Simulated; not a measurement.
# Calculated with an electronic-structure code: LaIn, settings compared

Input:

```yaml
crystal:
  lattice:
    - [0.0, 3.065891, 3.065891]
    - [3.065891, 0.0, 3.065891]
    - [3.065891, 3.065891, 0.0]
  atoms:
    - { symbol: La, position: [0.0, 0.0, 0.0] }
    - { symbol: In, position: [0.5, 0.5, 0.5] }
  symmetry: { tolerance: 0.0003 }
kpoints:
  mp_grid: { grid: [5, 5, 5], shift: [0, 0, 0] }
magnetization:
  spin_polarized: false
scf:
  occupations: { method: cold, width: 0.0118 }
hamiltonian:
  pseudopotentials: { kind: paw }
  xc: pbe
basis:
  ecutwfc: 420
output:
  forces: true
  stress: true
  eigenvalues: true
relax:
  max_steps: 40
  cell: {}
```

The command:

```bash
dft run input.yaml --threads 1 --pin off --max-ram 2560MiB --backend cpu --events-out ev --progress --plain --runs-dir out
```

Origin of the cell: a known structure type with other elements, at an estimated volume, so it need not be a known compound.

Output of this run (shortened):

```
Pseudopotentials: kind: paw
Pseudopotential: La, paw, valence charge 11, recommended cutoff 420 eV (normal), La.paw
Pseudopotential: In, paw, valence charge 13, recommended cutoff 420 eV (normal), In.paw
Functional definition: PBE
  exchange = pbe_x(kappa = kappa, mu = beta*pi^2/3)
  correlation = pbe_c(beta = beta)
Crystal: 2 atoms, lattice volume = 57.637 Å³
Basis set: ecut = 420 eV, 1139 PW (Γ), exchange–correlation on 60×60×60 points (8 copies of the dense FFT grid, shifted against one another)
Bands: 16, of which v1, the nominal top of the filled ones, is band 12 counted from 1 (11 counted from 0)
Symmetry: 48 space group operations
Space group: Fm-3m (ITA 225), of the structure as read, at distance tolerance 1.2e-3 Å
k-points: 10 of 125
[… 4 lines left out …]
Initial density: superposition of atomic densities (neutral atoms: chi_scale 0, normalization atom), corrected by the library's trained network
Functional: x = pbe(κ = 0.804, μ = 0.219515), c = pbe(β = 0.066725)
SCF iter   1: F=—  HF=-11847.659680 eV  Δρ=3.21e-3  dr2=6.25e-3
SCF iter   2: F=—  HF=-11847.658596 eV  S|Δr|=    0.00e0  Δρ=1.23e-3  dr2=8.10e-4  defer=3
SCF iter   3: F=—  HF=-11847.658674 eV  S|Δr|=    0.00e0  Δρ=2.91e-4  dr2=5.87e-5  defer=3
SCF iter   4: F=—  HF=-11847.658664 eV  S|Δr|=    0.00e0  Δρ=9.77e-5  dr2=3.34e-6  defer=3
SCF iter   5: F=—  HF=-11847.658666 eV  S|Δr|=    0.00e0  Δρ=2.32e-5  dr2=2.11e-7  defer=3
SCF iter   6: F=-11847.658666 eV  HF=-11847.658666 eV  S|Δr|=    0.00e0  Δρ=2.84e-6  dr2=2.79e-9
relax step   1: F+E_penalty+E_count = -11847.658666 eV  Δ(F+E_penalty+E_count) = +0.000e0 eV  max|allowed force component| = 0.0 eV/Å  Δτ_max = 0.0000 Å  P = +14.345 GPa  Ω = 57.637 Å³  (6 SC […]
relax step   2: F+E_penalty+E_count = -11848.131977 eV  Δ(F+E_penalty+E_count) = -4.733e-1 eV  max|allowed force component| = 0.0 eV/Å  Δτ_max = 0.0000 Å  P = +3.994 GPa  Ω = 66.484 Å³  energ […]
relax step   3: F+E_penalty+E_count = -11848.193921 eV  Δ(F+E_penalty+E_count) = -6.194e-2 eV  max|allowed force component| = 0.0 eV/Å  Δτ_max = 0.0000 Å  P = +0.947 GPa  Ω = 70.660 Å³  energ […]
relax step   4: F+E_penalty+E_count = -11848.198357 eV  Δ(F+E_penalty+E_count) = -4.436e-3 eV  max|allowed force component| = 0.0 eV/Å  Δτ_max = 0.0000 Å  P = +0.115 GPa  Ω = 72.066 Å³  energ […]
relax step   5: F+E_penalty+E_count = -11848.198410 eV  Δ(F+E_penalty+E_count) = -5.245e-5 eV  max|allowed force component| = 0.0 eV/Å  Δτ_max = 0.0000 Å  P = +0.005 GPa  Ω = 72.266 Å³  energ […]
relax step   6: F+E_penalty+E_count = -11848.201001 eV  Δ(F+E_penalty+E_count) = -2.591e-3 eV  max|allowed force component| = 0.0 eV/Å  Δτ_max = 0.0000 Å  P = +0.064 GPa  Ω = 72.266 Å³  stress off target by 6.37e-2 GPa […]
relax step   7: F+E_penalty+E_count = -11848.201014 eV  Δ(F+E_penalty+E_count) = -1.269e-5 eV  max|allowed force component| = 0.0 eV/Å  Δτ_max = 0.0000 Å  P = +0.003 GPa  Ω = 72.381 Å³  energ […]
relax step   8: F+E_penalty+E_count = -11848.201017 eV  Δ(F+E_penalty+E_count) = -3.442e-6 eV  max|allowed force component| = 0.0 eV/Å  Δτ_max = 0.0000 Å  P = +0.003 GPa  Ω = 72.381 Å³  stress off target by 2.66e-3 GPa […]
SCF 8 converged in 5 iterations: F = -11848.201017 eV  dr2 = 7.42e-12
basis re-selected at this cell: Δ(F+E_penalty+E_count) = -3.442e-6 eV, ΔP = -0.000 GPa vs the last step (what re-selecting the basis moved, of the pressure what is left beyond the Pulay corre […]
SCF converged after 5 iterations
Stability not checked: this state was not tested for a lower state beside it, because cold or Methfessel-Paxton smearing, or corrected tetrahedra, fill the levels in a way that the test cannot read (fill_not_monotonic; […]
Free energy (F): -11848.201017 eV
Harris-Foulkes:  -11848.201017 eV  (|F-HF|=0.00e0)
Internal energy: -11848.200115 eV  (E = F + TS)
E sigma→0 (E₀):  -11848.200716 eV
Entropy (-TS):   -0.000902 eV (-0.451 meV/atom)
Fermi energy:    8.524049 eV
--- Per-component energies (eV) ---
  E_band       = -111.932293
  E_kinetic    = 432.427469
  E_local      = -1667.881635  (includes V_loc(G=0)·N_el)
  E_nonlocal   = 459.556779
  E_hartree    = 635.991389
  E_xc         = -354.425636
  E_vxc        = -246.309944  (∫ρ·V_xc dr)
  E_paw        = -9567.622937  (= ΣΔE_a)
  E_vpaw       = -361.707749  (= ΣTr[D̂ρ^β])
  E_aug_tail   = 0.000026  (compensation charges beyond the density's cutoff)
  E_ewald      = -1786.245570
  E_smearing   = -0.000902  (= −TS)
  Σ components = -11848.201017   (vs F -11848.201017, Δ=0.00e0)
--- Forces (eV/Å), atoms counted from 1 ---
  atom   1  La    -0.000000     0.000000     0.000000
  atom   2  In     0.000000    -0.000000     0.000000
  max |Σ_I F_I| component: 0.0 eV/Å
--- Stress (GPa, compression-positive) ---
        0.002664      -0.000000      -0.000000
       -0.000000       0.002664      -0.000000
       -0.000000      -0.000000       0.002664
  P = ⅓ Tr σ = 0.0027 GPa (0.027 kbar)
--- Relaxed structure (6 steps of the walk, 6 accepted, 2 SCFs on fresh bases) ---
  F+E_penalty+E_count = -11848.201017 eV   max|allowed force component| = 0.0 eV/Å   (the final SCF, on the basis selected at the relaxed cell)
  cell:  # Å, volume = 72.3811 Å³
    - [0.0, 3.307742, 3.307742]
    - [3.307742, 0.0, 3.307742]
    - [3.307742, 3.307742, 0.0]
  atoms:
    - { symbol: La, position: [0.0, 0.0, 0.0] }
    - { symbol: In, position: [0.5, 0.5, 0.5] }
```

The same input was run again with these changes:

1. `basis.ecutrho_ratio` default → 4; `hamiltonian.xc` pbe → pbesol
2. `crystal.symmetry` { tolerance: 0.0003 } → { detect: false }; `scf.occupations.width` 0.0118 → default; `scf.occupations.method` cold → tetrahedron_uncorrected; `scf.convergence.dr2_threshold` default → 1.0e-05
3. `kpoints.mp_grid.shift` [0, 0, 0] → [0.5, 0.5, 0.5]; `scf.occupations.width` 0.0118 → 0.025; `accuracy` default → low
4. `scf.mixing.preconditioner` default → ldos; `relax.f_tol` default → 0.005; `relax.max_displacement` default → 0.05

```
 run        end  SCF iterations  volume (Å³/atom)  max force component (eV/Å)  moment (μB)  ΔE(σ→0) (meV/atom)
base  converged              42             36.19                       0.000            –                   0
   1  converged              27             34.35                       0.000            –                   –
   2  converged             114             31.17                       0.000            –             -354.64
   3  converged             105             33.89                       0.000            –             -177.21
   4  converged              66             36.19                       0.000            –                0.00
```

Energies are compared only where functional, datasets, charge and starting cell are the same.

Run 2, 3 relaxed to another structure than the base run, so its differences aren't those of the setting alone.


Caveats of the base run: no spin-orbit coupling, though heavy elements are present; the k mesh is coarse if the cell is a metal; the relaxation held the start's symmetry, so the end may be a saddle point.

Run 3: the k mesh keeps only part of the crystal's symmetry.

The base run ran for 8.7 s on 1 thread of Arm Neoverse V1 (shared host), peak memory 0.33 GiB, from the program's own first density.
